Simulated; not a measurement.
The relaxed structure here is a generated cell of V3Si: the first start was made by placing the elements on the sites of a structure type, and the end was not matched to a known phase here, so it may be hypothetical. Known forms of V3Si include space group No. 223.

A relaxed structure of V3Si. Method: PBEsol (plane waves to 420 eV, PAW, scalar-relativistic).

```
CELL_PARAMETERS angstrom
      5.45851     0.00000     0.00000
     -2.72926     4.72721     0.00000
      0.00000     0.00000     4.73036
ATOMIC_POSITIONS crystal
  V  0.25358 0.00000 0.00000
  V  0.25358 0.25358 0.50000
  V  0.00000 0.25358 0.00000
  V  0.74642 0.00000 0.50000
  V  0.74642 0.74642 0.00000
  V  0.00000 0.74642 0.50000
  Si 0.33333 0.66667 0.25000
  Si 0.66667 0.33333 0.75000
```

**Question.** Determine the symmetry and give the standard cell with its independent sites.

**Answer.** Space group P6₃22 (No. 182); a = 5.459 Å, b = 5.459 Å, c = 4.730 Å, α = 90.00°, β = 90.00°, γ = 120.00°

```tsv
atom	site	symmetry	x	y	z
V	6g	.2.	0.0000	0.2536	0.0000
Si	2c	3.2	0.3333	0.6667	0.2500
```

This is the AFLOW prototype AB3_hP8_182_c_g (as in Fe3C).

**Question.** Give the shortest distances between elements (the closest pairs, up to four, under 3.6 Å).

**Answer.** Si–V 2.39 Å; V–V 2.40 Å.

```yaml
volume_per_atom: 15.26 Å³
band_gap: no gap (metallic)
Density of states at the Fermi level: about 0.74 states/eV/atom (0.05 eV Fermi–Dirac broadening, 10×10×10 k-mesh)
magnetic_moment: zero (the starting moments vanished)
```

No spin polarisation in the result: the starting moments vanished.

The run could not lower the symmetry of its start; a shaken copy of this end point relaxes with PBEsol to Cmcm (No. 63), 0.75 eV/atom lower.
